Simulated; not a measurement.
An input:

Input:
```yaml
crystal:
  lattice:
    - [0.0, 3.6586563299, 3.6586563299]
    - [3.6586563299, 0.0, 3.6586563299]
    - [3.6586563299, 3.6586563299, 0.0]
  atoms:
    - { symbol: W, position: [0.25, 0.25, 0.25] }
    - { symbol: W, position: [0.0, 0.0, 0.0] }
    - { symbol: W, position: [0.625, 0.125, 0.625] }
    - { symbol: W, position: [0.625, 0.625, 0.625] }
    - { symbol: W, position: [0.125, 0.625, 0.625] }
    - { symbol: W, position: [0.625, 0.625, 0.125] }
kpoints:
  mp_grid: { grid: [10, 10, 10] }
basis: { xc_grid: 2 }
hamiltonian:
  xc: pbesol
  pseudopotentials: { paw: { folder: ./paw }, kind: paw }
scf:
  occupations: { method: gaussian, width: 0.1 }
relax:
  f_tol: 0.002
  max_steps: 60
  cell: { stress_tol: 0.015 }
output: { eigenvalues: true }
```

Q: How many symmetry operations and irreducible k-points will the run report?

A: 48 operations, 47 of 1000 k-points.

Q: With a cutoff of 420 eV, how many plane waves at Γ?

A: 1917.

It took about 30 core-seconds (a rough figure) on shared server cores.

Space group Fd-3m. The start of the workflow was typed in or built on a structure type; neither database checked (COD, Materials Project) lists it. It is not the phase usual at ambient conditions (space group No. 229). The cell was relaxed with PBEsol under the symmetry of its start; whether a distortion lowers the energy is not shown. The run is not spin-polarised. Spin–orbit coupling is left out wherever it is not named.

Potentials: the earlier of the program's two PAW sets. The files were generated under PBE; for other functionals the program regenerates the frozen cores, and for LDA and PBEsol the local potential too.

The program is a plane-wave DFT code.
